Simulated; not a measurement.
### Question
Each is relaxed and computed with an electronic-structure code at the r²SCAN level (PAW). Which is the only one with a gap?
(A) RbP2Rh2, I4/mmm (Rb on 2a, P on 4e, Rh on 4d)
(B) Ti2C, R-3m (Ti on 6c, C on 3b)
(C) RbNdO2, R-3m (Rb on 3a, Nd on 3b, O on 6c)
(D) RbP2Ir2, I4/mmm (Rb on 2a, P on 4e, Ir on 4d)

### Answer
C, RbNdO2, R-3m (Rb on 3a, Nd on 3b, O on 6c). RbNdO2: gap 2.01 eV; RbP2Rh2: metal; Ti2C: metal; RbP2Ir2: metal. Caveat: open 4f shells can settle in a state that is not the lowest. Spin orders computed, not proven ground states: RbNdO2, R-3m (Rb on 3a, Nd on 3b, O on 6c) ferromagnetic. Standing as an ambient phase not checked: RbNdO2, R-3m (Rb on 3a, Nd on 3b, O on 6c); RbP2Rh2, I4/mmm (Rb on 2a, P on 4e, Rh on 4d); Ti2C, R-3m (Ti on 6c, C on 3b); RbP2Ir2, I4/mmm (Rb on 2a, P on 4e, Ir on 4d). All cells were relaxed under the symmetry of their starts (and spin orders); stability against distortions was not tested throughout. Rows with no word on spin ran without spin polarisation. No Hubbard U is applied. Scalar-relativistic: spin–orbit coupling is off unless named, which matters more the heavier the elements.

Potentials: the later of the program's two PAW sets.
